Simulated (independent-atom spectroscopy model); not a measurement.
X-ray reflectivity of Nb / MoSe₂ / ZrO₂ / Au / Si

Model calculation of the specular X-ray reflectivity by Parratt recursion with Névot-Croce roughness and Henke factors; no beam divergence or background; θ is the grazing angle of incidence, not 2θ. Photon energy 17479.3 eV; layers from the top.

```
layer  density (g/cm³)  thickness (nm)  roughness of its top (nm)
   Nb             7.67            22.2                       0.19
MoSe₂             6.04            2.68                       0.46
 ZrO₂             5.37            2.21                       0.14
   Au            17.85            2.44                       0.74
   Si             2.33       substrate                       0.18
```

(θ (°), log₁₀ R): (0.070, -0.01), (0.090, -0.01), (0.110, -0.01), (0.130, -0.02), (0.150, -0.03), (0.170, -0.12), (0.190, -0.46), (0.210, -1.69), (0.230, -0.69), (0.250, -1.00), (0.270, -1.26), (0.290, -0.89), (0.310, -1.30), (0.330, -1.46), (0.350, -1.18), (0.370, -1.52), (0.390, -1.87), (0.410, -1.52), (0.430, -1.74), (0.450, -2.32), (0.470, -1.89), (0.490, -1.94), (0.510, -2.57), (0.530, -2.29), (0.550, -2.14), (0.570, -2.62), (0.590, -2.83), (0.610, -2.43), (0.630, -2.69), (0.650, -3.56), (0.670, -2.87), (0.690, -2.90), (0.710, -4.00), (0.730, -3.33), (0.750, -3.10), (0.770, -3.86), (0.790, -3.66), (0.810, -3.18), (0.830, -3.55), (0.850, -4.16)

The reflectivity stays below one half from 0.19° on. Away from its ends the grid shows 10 minima deeper than 0.02 in log₁₀ R, and log₁₀ R is -4.2 at 0.85°. Above the critical angle this step would barely resolve the fastest fringes.
